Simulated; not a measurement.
Input:

Relaxed ZrSiO$_{4}$ (zircon type, space group I4_1/amd):

```
ZrSiO4
1.0
   -3.33879     3.33879     3.01197
    3.33879    -3.33879     3.01197
    3.33879     3.33879    -3.01197
O Si Zr
8 2 2
Cartesian
  3.33879   2.11154  -1.08639
  3.33879   1.22725   2.59238
  3.33879  -1.22725   2.59238
  0.00000   1.22725   1.92558
  1.22725   0.00000   4.09836
  4.56603   0.00000   0.41960
  2.11154   0.00000   0.41960
  2.11154   3.33879   1.08639
  0.00000   0.00000   3.01197
  3.33879   0.00000   1.50599
  0.00000   3.33879   1.50599
  0.00000   0.00000   0.00000
```

A phonon eigenvector at Γ is frozen into this cell: atom i moves by Q times the vector below, so Q is the largest atomic displacement, in Å. The cell is held.

```tsv
atom	x	y	z
O1	1.000	0.000	0.000
O2	-1.000	0.000	0.000
O3	1.000	0.000	0.000
O4	-1.000	0.000	0.000
O5	0.000	-1.000	0.000
O6	0.000	-1.000	0.000
O7	0.000	1.000	0.000
O8	0.000	1.000	0.000
```

Atoms not listed stay in place.

Calculation: PBE (plane waves to 420 eV, PAW, scalar-relativistic). k mesh 6×6×6 (Γ-centred), Fermi-Dirac smearing 0.05 eV. Energies are smeared free energies. The PAW data are the program's earlier set. ZrSiO4 is run without spin polarisation. ZrSiO4 was relaxed with its symmetry unable to fall. The zero of ΔE is the undisplaced structure.

The scan covers Q from -0.100 to 0.100 Å in 13 points.

Problem. Is the energy the same for equal positive and negative displacements?

Solution. Even: the same for both signs.

Problem. Is this a single well or a double well?

Solution. A single well with its minimum at or next to zero displacement.

Problem. Which space group does the distorted structure have?

Solution. Fddd (No. 70), lowered from I4_1/amd.

Problem. What is the energy change at Q = 0.100 Å?

Solution. 153.0 meV/cell.

Problem. What harmonic wavenumber does the curvature at Q = 0 give?

Solution. 254 cm⁻¹.

(A displaced cell: forces are minus the slopes of the energy, force constants its curvatures, and phonons follow from these.)
